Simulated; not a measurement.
A starting guess for Sc:

```yaml
crystal:
  lattice:
    - [3.31000, 0.00000, 0.00000]
    - [-1.65500, 2.86654, 0.00000]
    - [0.00000, 0.00000, 5.27614]
  atoms:
    - { symbol: Sc, position: [0.33333, 0.66667, 0.75000] }
    - { symbol: Sc, position: [0.66667, 0.33333, 0.25000] }
```

What pressure does plane-wave PAW r²SCAN+D4 find here?

-0.7 GPa.

Cell and atoms are relaxed under the start's symmetry. What changes?

The volume shrinks by 1.5 % and the energy changes by -3 meV/atom; space group P6_3/mmc. Structure at the end of this first relaxation, on a coarse k-mesh:
```yaml
crystal:
  lattice:
    - [3.31913, 0.00000, 0.00000]
    - [-1.65956, 2.87445, 0.00000]
    - [0.00000, 0.00000, 5.17072]
  atoms:
    - { symbol: Sc, position: [0.33333, 0.66667, 0.75000] }
    - { symbol: Sc, position: [0.66667, 0.33333, 0.25000] }
```

The cell was relaxed with r²SCAN+D4 under the symmetry of its start. No spin polarisation was allowed. The pairwise dispersion correction was not fitted to metals.

Potentials: the later of the program's two PAW sets.
